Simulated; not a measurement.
Te2Mo:
```
CELL_PARAMETERS angstrom
      3.50871     0.00000     0.00000
     -1.75435     3.03863     0.00000
      0.00000     0.00000     7.92641
ATOMIC_POSITIONS crystal
  Mo 0.00000 0.00000 0.00000
  Te 0.33333 0.66667 0.23469
  Te 0.66667 0.33333 0.76531
```

Relaxed with PBE. Special points in fractions of this cell's reciprocal vectors: Γ (0.000, 0.000, 0.000); M (0.500, 0.000, 0.000); K (0.333, 0.333, 0.000); A (0.000, 0.000, 0.500); L (0.500, 0.000, 0.500); H (0.333, 0.333, 0.500).

Q: List the band energies nearest the Fermi level at these points for plane-wave PAW PBE.

A: In eV from the Fermi level; about four levels below and three above (degenerate sets whole), none deeper than 8.9 eV; points with the same levels are listed once.

```json
[
 {"k": "Γ", "below": "-2.11 -1.55 -0.77 -0.77", "above": "1.39 1.39 3.47 3.47"},
 {"k": "M", "below": "-2.85 -2.62 -1.81 -0.71", "above": "0.67 0.93 2.53"},
 {"k": "K", "below": "-4.85 -4.85 -3.64 -3.12 -3.12", "above": "0.26 0.26 0.56"},
 {"k": "A", "below": "-2.45 -2.45 -1.00 -0.77 -0.77", "above": "1.36 1.36 3.54 3.54"},
 {"k": "L", "below": "-2.87 -2.19 -1.99 -0.64", "above": "0.67 1.05 2.82"},
 {"k": "H", "below": "-4.85 -4.85 -3.78 -3.09 -3.09", "above": "0.03 0.03 0.59"}
]
```

Space group P-3m1. A made-up cell: these elements were put on the sites of a structure type; the Crystallography Open Database copy checked does not list it. It is not the phase usual at ambient conditions (space group No. 194). The cell was relaxed with PBE under the symmetry of its start; whether a distortion lowers the energy is not shown. No spin polarisation was allowed. A crystal of weakly bound layers computed without a dispersion correction: the cell and the soft elastic constants depend strongly on that. Spin–orbit coupling is left out wherever it is not named.

Potentials: the later of the program's two PAW sets.
